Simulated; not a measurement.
Geometry optimisation: input, command and trajectory.

```yaml
crystal:
  lattice:
    - [3.0836144949, 0.0, 0.0]
    - [-1.5418072475, 2.6704884881, 0.0]
    - [0.0, 0.0, 6.7056235]
  atoms:
    - { symbol: Hf, position: [0.0, 0.0, 0.0] }
    - { symbol: Ti, position: [0.0, 0.0, 0.5] }
    - { symbol: B, position: [0.33333333, 0.66666667, 0.73774858] }
    - { symbol: B, position: [0.33333333, 0.66666667, 0.26225142] }
    - { symbol: B, position: [0.66666667, 0.33333333, 0.73774858] }
    - { symbol: B, position: [0.66666667, 0.33333333, 0.26225142] }
basis:
  ecutwfc: 420
kpoints:
  mp_grid: { grid: [15, 15, 6] }
hamiltonian:
  xc: pbe
scf:
  occupations: { method: gaussian, width: 0.1 }
output:
  forces: true
  stress: true
  eigenvalues: true
relax:
  adjacent_minimum: "off"
  f_tol: 0.01
  max_steps: 40
```

```bash
dft run input.yaml --threads 1 --pin off --max-ram 2560MiB --backend cpu --events-out ev --progress --plain --runs-dir out
```

The calculation used DFT PBE, scalar-relativistic, plane waves, PAW.

Of 3 frames 3 are shown, positions in Å and forces in eV/Å; the SCF threshold varies from step to step.

```xyz
6
Lattice="3.0836 0.0000 0.0000 -1.5418 2.6705 0.0000 0.0000 0.0000 6.7056" Properties=species:S:1:pos:R:3:forces:R:3 pbc="T T T" step=1 free_energy_over_end_meV_per_atom=0.06
Hf    0.0000    0.0000    0.0000    0.0000    0.0000    0.0000
Ti    0.0000    0.0000    3.3528    0.0000    0.0000    0.0000
B     0.0000    1.7803    4.9471    0.0000    0.0000   -0.0420
B     0.0000    1.7803    1.7586    0.0000    0.0000    0.0420
B     1.5418    0.8902    4.9471    0.0000    0.0000   -0.0420
B     1.5418    0.8902    1.7586    0.0000    0.0000    0.0420
6
Lattice="3.0836 0.0000 0.0000 -1.5418 2.6705 0.0000 0.0000 0.0000 6.7056" Properties=species:S:1:pos:R:3:forces:R:3 pbc="T T T" step=2 free_energy_over_end_meV_per_atom=0.00
Hf    0.0000    0.0000    0.0000    0.0000    0.0000    0.0000
Ti    0.0000    0.0000    3.3528    0.0000    0.0000    0.0000
B     0.0000    1.7803    4.9425    0.0000    0.0000    0.0053
B     0.0000    1.7803    1.7631    0.0000    0.0000   -0.0053
B     1.5418    0.8902    4.9425    0.0000    0.0000    0.0053
B     1.5418    0.8902    1.7631    0.0000    0.0000   -0.0053
6
Lattice="3.0836 0.0000 0.0000 -1.5418 2.6705 0.0000 0.0000 0.0000 6.7056" Properties=species:S:1:pos:R:3:forces:R:3 pbc="T T T" step=3 free_energy_over_end_meV_per_atom=0.00
Hf    0.0000    0.0000    0.0000    0.0000    0.0000    0.0000
Ti    0.0000    0.0000    3.3528    0.0000    0.0000    0.0000
B     0.0000    1.7803    4.9425    0.0000    0.0000    0.0054
B     0.0000    1.7803    1.7631    0.0000    0.0000   -0.0054
B     1.5418    0.8902    4.9425    0.0000    0.0000    0.0054
B     1.5418    0.8902    1.7631    0.0000    0.0000   -0.0054
```

It took 23 s on 1 thread of Arm Neoverse V2 (shared host), peak memory 0.46 GiB.

Spin–orbit coupling is left out, which can shift energies with elements as heavy as these.